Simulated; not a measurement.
Consider the following.

SiBCN:
```
CELL_PARAMETERS angstrom
      2.86167     0.00000     0.00000
     -1.43084     2.47828     0.00000
      0.00000     0.00000     4.63498
ATOMIC_POSITIONS crystal
  B  0.33333 0.66667 0.49141
  Si 0.66667 0.33333 0.00172
  C  0.33333 0.66667 0.14590
  N  0.66667 0.33333 0.61096
```

This is the PBEsol-relaxed structure. Cartesian axes are those of the cell as given.

### Question
All from the unnamed program at the PBEsol level (PAW), unless another level is named. Give the hole effective mass, band 2 of 2 at the edge.

### Answer
0.30 along x (mₑ).

### Question
And the formation energy from the elements (no fitted shifts)?

### Answer
-0.41 eV/atom.

### Question
What about the HSE06 gap on the PBEsol cell?

### Answer
3.59 eV.

### Question
Give the valence-band maximum.

### Answer
at Γ.

Space group P3m1. The start of the workflow was typed in or built on a structure type; neither database checked (COD, Materials Project) lists it. Its standing as an ambient phase is unchecked. The PBEsol relaxation kept the symmetry of its start; phonons on a q-mesh show no instability. The volume moved by -19 % from the start of the relaxation. The references are the lowest solids computed at this level, not always the standard phases (solids in place of the gases).

Potentials: the earlier of the program's two PAW sets. The files were generated under PBE; for other functionals the program regenerates the frozen cores, and for LDA and PBEsol the local potential too.
